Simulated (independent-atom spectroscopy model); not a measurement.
Calculated for a thin film: kinematic factor at the mean atomic weight, Rutherford cross section in the laboratory frame with L'Ecuyer screening, area = atoms × cross section. Energy loss, isotope splitting and nuclear resonances are left out, resolution is ideal, and atoms about as light as the ion give no peak. Conditions: 0.2 MeV ¹H ions, scattering angle 150°.

Question: Which composition gives this spectrum?

```
energy (keV)  relative intensity
       177.9                20.8
       192.1               100.0
       196.4                63.0
```

In this model the signal per atom, relative to the largest, is 0.0412 for the peak at 177.9, 0.264 for the peak at 192.1, 1.00 for the peak at 196.4.

A. NbPbS₂
B. Nb₃PbS₆
C. Nb₁₂PbS₇
D. Nb₆PbS₈

Answer: D. Assignments: 177.9 S, 192.1 Nb, 196.4 Pb. Intensity over signal per atom gives S 20.8/0.0412 ≈ 500, Nb 100.0/0.264 ≈ 380, Pb 63.0/1.00 ≈ 63, in the ratio 8 : 6 : 1.
